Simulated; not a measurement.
CaZrN₂: computed property card

CaZrN$_{2}$:
```
CaZrN2
1.0
    1.64299     0.94858     5.55581
   -1.64299     0.94858     5.55581
    0.00000    -1.89716     5.55581
Ca Zr N
1 1 2
Direct
  0.00000   0.00000   0.00000
  0.50000   0.50000   0.50000
  0.23853   0.23853   0.23853
  0.76147   0.76147   0.76147
```

Space group R-3m (No. 166); conventional cell a = b = 3.2860 Å, c = 16.6674 Å, α = β = 90.00°, γ = 120.00°.

Method: the unnamed program at the PBEsol level (PAW). Geometry: relaxed at this level of theory. Other levels are named where they apply.

### Cell and energy

* **Volume per atom**: 12.99 Å³
* **Density**: 5.09 g/cm³
* **Formation energy from the elements (no fitted shifts)**: -160 kJ/mol of atoms

### Electronic structure

- Band gap = 0.37 eV (indirect)
- Valence-band maximum = at Γ
- Conduction-band minimum = at F (3 equivalent valleys)
- Smallest direct gap on the standard path = 0.98 eV
- Electron effective mass = 0.16, 0.18, 1.4 mₑ (principal values)
- Electron effective mass with spin–orbit coupling = 0.16, 0.18, 1.4 mₑ (principal values)
- Hole effective mass, band 1 of 2 at the edge = 0.54 along x, 0.79 along z (mₑ)
- Hole effective mass, band 2 of 2 at the edge = 0.22 along x, 0.79 along z (mₑ)
- Hole effective mass with spin–orbit coupling = 0.32, 0.32, 0.78 mₑ (principal values)
- HSE06 gap on the PBEsol cell = 1.37 eV
- Gap with spin–orbit coupling = 0.35 eV

### Mechanics

- Bulk modulus (Birch–Murnaghan fit) = 175 GPa
- Pressure derivative B′ = 4.3
- Elastic constants (relaxed ions, GPa) = C11 = 378, C12 = 88.1, C13 = 76.0, C14 = 5.9, C33 = 344, C44 = 118
- Mechanical stability = stable (all eigenvalues of C positive)
- Hill bulk and shear moduli = 175 and 133 GPa
- Young's modulus = 318 GPa
- Poisson's ratio = 0.20
- Debye temperature from the elastic constants = 713 K

### Dielectric response

- Electronic dielectric constant ε∞ (DFPT) = 11.5 (xx = yy), 9.27 (zz)
- Static dielectric constant ε0 (ions relaxed, cell fixed) = 98.3 (xx = yy), 35.2 (zz)
- Born charges (a third of the trace) = Ca +2.80, Zr +5.64, N -4.22 e

### Phonons

- Highest zone-centre frequency (without LO–TO term): 603 cm^-1
- Zone-centre stability: no imaginary mode at Γ

The first step of the workflow began from a Materials Project structure, measured or hypothetical; the Crystallography Open Database copy checked does not list it. Its standing as an ambient phase is unchecked. The PBEsol relaxation kept the symmetry of its start. No spin polarisation was allowed. The references are the lowest solids computed at this level, not always the standard phases (solids in place of the gases). Spin–orbit coupling is left out wherever it is not named.

Potentials: the later of the program's two PAW sets.
